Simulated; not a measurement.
SiO₂ (Fd-3m), relaxed and computed with several functionals (plane waves, PAW).

```csv
functional,a (Å),gap (eV),ΔH_f (eV/atom),B₀ by P(V) fit (GPa),K_Hill (GPa),G_Hill (GPa),ε∞,"highest Γ mode, no LO–TO term (cm⁻¹)",electron conductivity mass (mₑ),Θ_D (K)
LDA,7.378,5.33,-2.90,156,156,54.3,2.09,1206,0.61,683
PBEsol,7.430,5.49,-2.79,149,149,53.4,2.09,1184,0.59,680
PBE,(withheld),(withheld),(withheld),(withheld),(withheld),(withheld),(withheld),(withheld),(withheld),(withheld)
r²SCAN,7.401,6.05,-2.97,157,158,57.7,2.01,1215,0.60,705
```

Question: What belongs in the gaps?

Answer: 
- PBE, a (Å): 7.461
- PBE, gap (eV): 5.37
- PBE, ΔH_f (eV/atom): -2.75
- PBE, B₀ by P(V) fit (GPa): 145
- PBE, K_Hill (GPa): 145
- PBE, G_Hill (GPa): 53.4
- PBE, ε∞: 2.08
- PBE, highest Γ mode, no LO–TO term (cm⁻¹): 1171
- PBE, electron conductivity mass (mₑ): 0.58
- PBE, Θ_D (K): 681

Not the usual ambient phase: SiO2, Fd-3m (Si on 8a, O on 16c). Unstable at this level: SiO2, Fd-3m (Si on 8a, O on 16c) with LDA; SiO2, Fd-3m (Si on 8a, O on 16c) with PBEsol; SiO2, Fd-3m (Si on 8a, O on 16c) with PBE; SiO2, Fd-3m (Si on 8a, O on 16c) with r²SCAN. All cells were relaxed under the symmetry of their starts (and spin orders); stability against distortions was not tested throughout.

Potentials: the later of the program's two PAW sets.

The program is a plane-wave DFT code.

Formation energies count from the lowest solids of the elements computed at the same level, not from gases.
